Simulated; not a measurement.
BeAu in space group P2_13 (No. 198; Au on 4a, Be on 4a) at seven volumes, r²SCAN (plane waves, PAW), atoms relaxed at each in a fixed cubic cell. One row is withheld.

| V (Å³/atom) | P (GPa) |
|---|---|
| 11.704 | 18.89 |
| 12.090 | 11.47 |
| 12.476 | 5.24 |
| 12.862 | -0.01 |
| 13.247 | -4.42 |
| 13.633 | ? |
| 14.019 | -11.17 |

Task: Fit the shown pressures and predict the withheld one.

Result: Third-order Birch–Murnaghan: P = (3/2)B₀(x^(7/2) − x^(5/2))[1 + (3/4)(B′ − 4)(x − 1)] with x = (V₀/V)^(2/3). Least squares on the six rows gives V₀ = 12.861 Å³/atom, B₀ = 159.6 GPa, B′ = 4.82. At V = 13.633, x = 0.9619 and P = -8.09 GPa. The run itself gave -8.11 GPa.

The workflow started from an entry of the Crystallography Open Database (COD). Whether it is the stable phase at ambient conditions was not checked. Symmetry was held in the r²SCAN relaxation; its stability against distortions is not shown here. Spin–orbit coupling is left out wherever it is not named.

Potentials: the later of the program's two PAW sets.
